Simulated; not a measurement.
SnO₂ (CdI2 type, space group No. 164) under volume change, PBE+D3(BJ) in a plane-wave PAW code, shape and atoms relaxed at each volume.

```tsv
V (Å³/atom)	E − E(relaxed) (meV/atom)	P (GPa)	gap on the k-mesh (eV)
12.483	?	?	?
12.895	?	?	?
13.307	1.3	1.07	1.79
13.718	0.0	0.00	1.87
14.130	1.0	-0.73	1.95
14.541	3.4	-1.21	2.03
14.953	6.8	-1.41	2.11
```

Q: Complete the blanks.

A: 
- 12.483, E − E(relaxed) (meV/atom): 15.0
- 12.483, P (GPa): 4.72
- 12.483, gap on the k-mesh (eV): 1.61
- 12.895, E − E(relaxed) (meV/atom): 5.8
- 12.895, P (GPa): 2.60
- 12.895, gap on the k-mesh (eV): 1.70

Q: What does a third-order Birch–Murnaghan fit give for V₀, B₀ and B′?

A: V₀ = 13.71 Å³/atom, B₀ = 29.8 GPa, B′ = 12.2.

Q: How does the gap respond to pressure near equilibrium?

A: dE_g/d ln V ≈ 2.8 eV, so dE_g/dP = −(dE_g/d ln V)/B₀ ≈ -93 meV/GPa (for the gap sampled on this mesh).

Space group P-3m1 (CdI2 type). A made-up cell: these elements were put on the sites of a structure type; neither database checked (COD, Materials Project) lists it. It is not the phase usual at ambient conditions (space group No. 136). The cell was relaxed with PBE+D3(BJ) under the symmetry of its start; phonons on a q-mesh show no instability. Spin–orbit coupling is left out wherever it is not named.

Potentials: the later of the program's two PAW sets.
